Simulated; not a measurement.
# CaF2 (Pnma) under several functionals

Plane-wave DFT with scalar-relativistic PAW potentials. The same structure was relaxed (cell and atoms, symmetry kept) in separate runs at each level. This form isn't the usual stable structure of the compound. No spin polarisation.

Question: How do the levels LDA, PBE, r2SCAN compare?

Answer:
```csv
level,cutoff (eV),k mesh,V (Å³/atom),a (Å),b (Å),c (Å),gap (eV),B0 (GPa)
LDA,420,4×6×4,11.485,5.796,3.479,6.836,7.99,95
r2SCAN,500,4×6×4,12.265,5.927,3.562,6.971,8.73,83
PBE,420,4×6×4,12.927,6.007,3.647,7.080,7.47,61
```

The usual order of volumes, LDA < PBE, holds here (11.485, 12.927 Å³/atom). As a rule LDA overbinds; PBE's gradient term for exchange weakens bonds. r2SCAN lies 5.1 % under PBE in volume. Each gap belongs to its own cell, so it mixes the functional's effect with that of the volume; gaps are the least found on the k mesh or on a band path.

Cost: 24 of the runs behind this (inputs of 12 atoms) took 45 s to 2.8 min of wall time each (median 88 s), on 2 threads of various AMD EPYC and Arm Neoverse processors. The hosts were shared with other jobs. The program was a development build.
